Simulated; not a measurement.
**Defects and dopants in LaGe3Ir**

Calculated with a plane-wave PAW code (scalar-relativistic, PAW set soft_2), not measured. The host crystal, relaxed (Kohn–Sham gap 0.00 eV):

```
CELL_PARAMETERS angstrom
-2.23781 2.23781 5.08451
2.23781 -2.23781 5.08451
2.23781 2.23781 -5.08451
ATOMIC_POSITIONS crystal
Ge 0.34250 0.84250 0.50000
Ge 0.84250 0.34250 0.50000
Ge 0.00051 0.00051 0.00000
Ir 0.23858 0.23858 0.00000
La 0.57895 0.57895 0.00000
```

Atoms are relaxed in small periodic supercells at the host's cell. Formation energies are those of the neutral defect, with atoms from and to the elements' standard states and no corrections; they are left out where an element with a U changes, an open 4f shell is known to end too high at times, atoms moved far or the cell holds a carrier in a band. Distances are those to the atoms of the nearest element, out to 1.25 times the shortest (mean and range); atoms of other elements can lie among them. They are left out where the atom moved off its site or the cell is too small to hold the shell. Moments under 0.05 μB aren't shown.

| defect | method | host atoms | formation energy (eV) | nearest element, host → defect (Å) | notes |
| --- | --- | --- | --- | --- | --- |
| La on an Ir site + Ir on a La site | PBE | 25 | – | – | a |
| Y on an Ir site | PBE | 25 | 3.39 | 5 Ge: 2.46 (2.42 to 2.47) → 2.74 (2.72 to 2.76) | – |
| Ir vacancy | PBE | 25 | 2.19 | 5 Ge: 2.46 (2.42 to 2.47) → 2.31 | – |

Notes: a, atoms moved by 0.8 Å or more, so the name tells the start and not the end, and no energy is given.

Caveats: one start alone; small cells.

Wall-clock times, where recorded: PBE single point (3 runs, 25 atoms), 4.9 to 17 s each; PBE cell relaxation (3 runs, 5 atoms), 8.2 to 24 s each; PBE relaxation (3 runs, 24 to 25 atoms), 62 s to 16 min each. They ran on 8 threads of various AMD EPYC, Arm Neoverse and Intel Xeon processors. Each time covers all that its run computed. The machines were shared, and the program was a development build.
